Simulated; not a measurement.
A: Ti₄AlN₃ (space group P6_3/mmc), a = b = 2.9626 Å, c = 23.2639 Å, α = β = 90.00°, γ = 120.00°
B: Al3Pt2 (space group P-3m1), a = b = 4.204 Å, c = 5.184 Å, α = β = 90.00°, γ = 120.00°
C: hypothetical BN (space group P6_422), a = 2.595 Å, b = 2.595 Å, c = 5.797 Å, α = 90.00°, β = 90.00°, γ = 120.00°
D: LaOF (space group R-3m), a = 4.0132 Å, b = 4.0132 Å, c = 20.0677 Å, α = 90.00°, β = 90.00°, γ = 120.00°

Scan: energy against volume (even scaling of the relaxed cell, symmetry kept). One method and one kind of scan serve all of them; meshes and ranges differ. Al3Pt2 is run without spin polarisation. All were relaxed with their symmetry unable to fall. At this level the bands of Ti4AlN3 touch or barely overlap. BN was placed on the given prototype; in this space group it isn't among the measured cells at hand, so it is a hypothetical phase, unless it forms under other conditions; the measured ambient cells at hand have space group No. 186 or 194 or 216. LaOF is run without spin polarisation. Spin-orbit coupling is left out. The relaxation of BN began in P3_121 and ended in this group. This structure of Al3Pt2 comes from the Materials Project and wasn't matched to a measured cell, so whether it has been observed is unchecked. Ti4AlN3 is run without spin polarisation.

Question: Put the candidates in order of bulk modulus at fixed cell shape (fitted), highest first, for PBEsol (plane waves to 420 eV, PAW, scalar-relativistic).

Answer: C (390 GPa), A (211 GPa), B (165 GPa), D (117 GPa)

(Under strain, the slope of the energy per volume gives the stress and its curvature an elastic modulus.)
